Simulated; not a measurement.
Zn3In2O6:
Space group P2₁/m (No. 11); a = 5.8406 Å, b = 6.7529 Å, c = 14.1113 Å, α = γ = 90.00°, β = 97.89°

| atom | site | symmetry | x | y | z |
|---|---|---|---|---|---|
| Zn | 4f | 1 | 0.1344 | 0.5009 | 0.4098 |
| Zn | 4f | 1 | 0.2599 | 0.0035 | 0.7862 |
| Zn | 2e | m | 0.2309 | 0.7500 | 0.2131 |
| Zn | 2e | m | 0.6453 | 0.2500 | 0.4093 |
| In | 2a | -1 | 0.0000 | 0.0000 | 0.0000 |
| In | 2e | m | 0.3693 | 0.2500 | 0.5982 |
| In | 2e | m | 0.2467 | 0.2500 | 0.2335 |
| In | 2e | m | 0.5016 | 0.2500 | 0.0015 |
| O | 2e | m | 0.4232 | 0.2500 | 0.7510 |
| O | 2e | m | 0.3043 | 0.2500 | 0.4013 |
| O | 2e | m | 0.1941 | 0.2500 | 0.0800 |
| O | 4f | 1 | 0.3080 | 0.0031 | 0.9268 |
| O | 4f | 1 | 0.0762 | 0.5139 | 0.2553 |
| O | 4f | 1 | 0.8119 | 0.0031 | 0.4277 |
| O | 2e | m | 0.1879 | 0.7500 | 0.0726 |
| O | 2e | m | 0.6083 | 0.2500 | 0.2536 |
| O | 2e | m | 0.3002 | 0.7500 | 0.4283 |

Relaxed at zero pressure with r²SCAN (plane waves, PAW).

The volume is raised by 9 % and shape and atoms relax at that volume. What pressure results, and how do the axes share the change?

-2.7 GPa; a -0.8 %, b -0.7 %, c 10.4 %; the energy rises by 31 meV/atom.

The gap sampled on the k-mesh is 1.21 eV before. And after?

1.18 eV.

Give the new structure.


Space group P2₁/m (No. 11); a = 5.796 Å, b = 6.704 Å, c = 15.583 Å, α = γ = 90.00°, β = 97.08°

```
atom  site  symmetry       x       y       z
----  ----  --------  ------  ------  ------
Zn      4f         1  0.1218  0.5023  0.3744
Zn      4f         1  0.2671  0.0068  0.8043
Zn      2e         m  0.2289  0.7500  0.1947
Zn      2e         m  0.6365  0.2500  0.3728
In      2a        -1  0.0000  0.0000  0.0000
In      2e         m  0.3777  0.2500  0.6253
In      2e         m  0.2396  0.2500  0.2147
In      2e         m  0.5015  0.2500  0.0029
O       2e         m  0.4286  0.2500  0.7660
O       2e         m  0.2931  0.2500  0.3646
O       2e         m  0.1909  0.2500  0.0742
O       4f         1  0.3102  0.0047  0.9322
O       4f         1  0.0686  0.5163  0.2346
O       4f         1  0.8048  0.0071  0.3993
O       2e         m  0.1881  0.7500  0.0668
O       2e         m  0.6038  0.2500  0.2322
O       2e         m  0.2867  0.7500  0.4006
```

The space group is kept, but the crystal doesn't stretch evenly: it parts at z = 1/2, where Zn–O bonds break and a gap opens between slabs that keep nearly their thickness. That is why c takes up the whole change. The pressure and energy are those of this parted cell; no other phase was compared at this pressure.

Space group P2_1/m. The workflow started from a Materials Project entry (that database holds measured and hypothetical structures alike); the Crystallography Open Database copy checked does not list it. Its standing as an ambient phase is unchecked. Symmetry was held in the r²SCAN relaxation; whether a distortion lowers the energy is not shown. Scalar-relativistic: spin–orbit coupling is off unless named, which matters more the heavier the elements.

Potentials: the earlier of the program's two PAW sets. The files were generated under PBE; for other functionals the program regenerates the frozen cores, and for LDA and PBEsol the local potential too.
